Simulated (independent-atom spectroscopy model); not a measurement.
**X-ray reflectivity of C / Cu / MgO**

Simulated: specular X-ray reflectivity by Parratt recursion with Névot-Croce roughness and Henke factors; no beam divergence or background; θ is the grazing angle of incidence, not 2θ. Photon energy 10000 eV; layers from the top.

```
layer  density (g/cm³)  thickness (nm)  roughness of its top (nm)
    C              2.1            3.23                       0.47
   Cu             8.47            5.21                       0.12
  MgO             3.58       substrate                       0.63
```

```
θ (°)  log₁₀ R
  0.1    -0.02
 0.15    -0.03
  0.2    -0.07
 0.25    -0.29
  0.3    -0.51
 0.35    -0.77
  0.4    -1.07
 0.45    -1.41
  0.5    -1.76
 0.55    -2.12
  0.6    -2.48
 0.65    -2.85
  0.7    -3.26
 0.75    -3.68
  0.8    -3.72
 0.85    -3.45
  0.9    -3.24
 0.95    -3.13
    1    -3.10
 1.05    -3.13
  1.1    -3.21
 1.15    -3.34
  1.2    -3.51
 1.25    -3.72
  1.3    -3.94
 1.35    -4.13
  1.4    -4.25
 1.45    -4.31
  1.5    -4.34
 1.55    -4.36
  1.6    -4.39
 1.65    -4.42
  1.7    -4.46
 1.75    -4.50
  1.8    -4.55
 1.85    -4.60
  1.9    -4.66
 1.95    -4.71
    2    -4.76
 2.05    -4.80
  2.1    -4.82
 2.15    -4.85
  2.2    -4.88
 2.25    -4.91
  2.3    -4.95
 2.35    -4.99
  2.4    -5.05
 2.45    -5.11
  2.5    -5.17
 2.55    -5.23
  2.6    -5.28
 2.65    -5.33
  2.7    -5.37
 2.75    -5.41
  2.8    -5.44
 2.85    -5.47
  2.9    -5.50
 2.95    -5.53
    3    -5.56
 3.05    -5.59
```

The reflectivity stays below one half from 0.3° on. Away from its ends the grid shows 1 minimum deeper than 0.02 in log₁₀ R, and log₁₀ R is -5.6 at 3.05°.
